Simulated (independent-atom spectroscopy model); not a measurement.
Photoelectron survey of Cd₄TeSe₃

Material: Cd₄TeSe₃, density 5.385 g/cm³ (from a DFT-relaxed cell). Simulated survey. Each area is atoms × Dirac-Hartree-Slater cross section × dipole angular factor (unpolarised light) × TPP-2M mean free path, with flat transmission and tabulated elemental binding energies, so there are no chemical shifts. The TPP-2M gap parameter is set to 0, which shortens the paths if the solid is an insulator. Listed are full shells bound by more than 14 eV, with kinetic energy above 150 eV and area above 1 % of the strongest (a doublet is listed only if both partners pass the cuts on binding and kinetic energy, and then whole if its stronger partner passes 1 %); Auger lines and the 2s levels of N, O and F are left out, and shallow levels are bands in real solids.

Conditions: photon energy 1253.6 eV, 90° between source and analyser.

Peaks as binding energy (eV) (assignment, relative intensity): 40.4 (Te 4d5/2, 5.7), 41.9 (Te 4d3/2, 4.0), 54.6 (Se 3d5/2, 11.9), 55.5 (Se 3d3/2, 8.2), 63.9 (Cd 4p, 22.8), 103.3 (Te 4p, 7.5), 109.8 (Cd 4s, 7.0), 160.7 (Se 3p3/2, 22.2), 166.5 (Se 3p1/2, 11.4), 169.4 (Te 4s, 2.2), 229.6 (Se 3s, 10.1), 405.2 (Cd 3d5/2, 100.0), 411.9 (Cd 3d3/2, 68.5), 573.0 (Te 3d5/2, 31.0), 583.4 (Te 3d3/2, 21.1), 618.4 (Cd 3p3/2, 51.9), 652.6 (Cd 3p1/2, 24.1), 772.0 (Cd 3s, 16.3), 820.8 (Te 3p3/2, 11.3), 870.8 (Te 3p1/2, 4.8), 1006.0 (Te 3s, 2.9).

Question: How do the shares of the listed intensity compare with the atomic fractions?

Answer: Cd: 65.3 % of the intensity, 50.0 % of the atoms; Te: 20.4 % of the intensity, 12.5 % of the atoms; Se: 14.3 % of the intensity, 37.5 % of the atoms. Subshell cross sections and mean free paths differ from peak to peak.
